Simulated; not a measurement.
Consider the following.

SrTiO₃:
```cif
data_O3SrTi
_chemical_formula_sum 'Sr1 Ti1 O3'
_space_group_name_H-M_alt 'Pm-3m'
_space_group_IT_number 221
_space_group_name_Hall '-P 4 2 3'
_cell_length_a 3.89108
_cell_length_b 3.89108
_cell_length_c 3.89108
_cell_angle_alpha 90.000
_cell_angle_beta 90.000
_cell_angle_gamma 90.000
loop_
_atom_site_label
_atom_site_type_symbol
_atom_site_symmetry_multiplicity
_atom_site_Wyckoff_symbol
_atom_site_fract_x
_atom_site_fract_y
_atom_site_fract_z
_atom_site_occupancy
Sr1 Sr 1 a 0.00000 0.00000 0.00000 1
Ti1 Ti 1 b 0.50000 0.50000 0.50000 1
O1 O 3 c 0.00000 0.50000 0.50000 1
```

This is the PBEsol-relaxed structure.

### Question
All from the unnamed program at the PBEsol level (PAW), unless another level is named. Give the Born charges (a third of the trace).

### Answer
Sr +2.56, Ti +7.30, O -3.29 e.

### Question
Give the electronic dielectric constant ε∞ (DFPT).

### Answer
6.31.

The PBEsol relaxation kept the symmetry of its start. The run is not spin-polarised. Spin–orbit coupling is left out wherever it is not named.

Potentials: the later of the program's two PAW sets.
